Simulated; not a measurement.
Relaxed-ion elastic tensor of AlB2 in space group P6/mmm (No. 191; Al on 1a, B on 2d) in GPa (Voigt order), PBEsol in a plane-wave PAW code; density 3.18 g/cm³, 8.47 Å³ per atom.

|  | 1 | 2 | 3 | 4 | 5 | 6 |
|---|---|---|---|---|---|---|
| 1 | 572 | 97.9 | 6.2 | 0.0 | 0.0 | 0.0 |
| 2 | 97.9 | 572 | 6.2 | 0.0 | 0.0 | 0.0 |
| 3 | 6.2 | 6.2 | 396 | 0.0 | 0.0 | 0.0 |
| 4 | 0.0 | 0.0 | 0.0 | 45.3 | 0.0 | 0.0 |
| 5 | 0.0 | 0.0 | 0.0 | 0.0 | 45.3 | 0.0 |
| 6 | 0.0 | 0.0 | 0.0 | 0.0 | 0.0 | 237 |

Is the crystal mechanically stable?

Yes: the smallest eigenvalue of C is 45.3 GPa.

Work out the Voigt, Reuss and Hill averages.

K_V = 196, K_R = 185, K_H = 190; G_V = 161, G_R = 87.7, G_H = 124 GPa.

Give Young's modulus, Poisson's ratio, Pugh's ratio and the universal anisotropy index.

E = 9KG/(3K + G) = 306 GPa; ν = 0.23; K/G = 1.53 (brittle by the Pugh limit of 1.75); A_U = 5G_V/G_R + K_V/K_R − 6 = 4.23.

Estimate the sound speeds and the Debye temperature.

v_l = √((K + 4G/3)/ρ) = 10600 m/s, v_t = √(G/ρ) = 6250 m/s, mean 6930 m/s; Θ = (h/k)(3n/4πV)^(1/3) v_m = 1010 K.

How much does each axis shrink under pressure?

Linear compressibilities β_i = Σ_j S_ij (j = 1 to 3): x 1.5, y 1.5, z 2.5 per TPa.

Symmetry was held in the PBEsol relaxation. As this level gives no gap, shear constants depend on the k-mesh and smearing (Fermi–Dirac, 0.1 eV here).

Potentials: the earlier of the program's two PAW sets. The files were generated under PBE; for other functionals the program regenerates the frozen cores, and for LDA and PBEsol the local potential too.
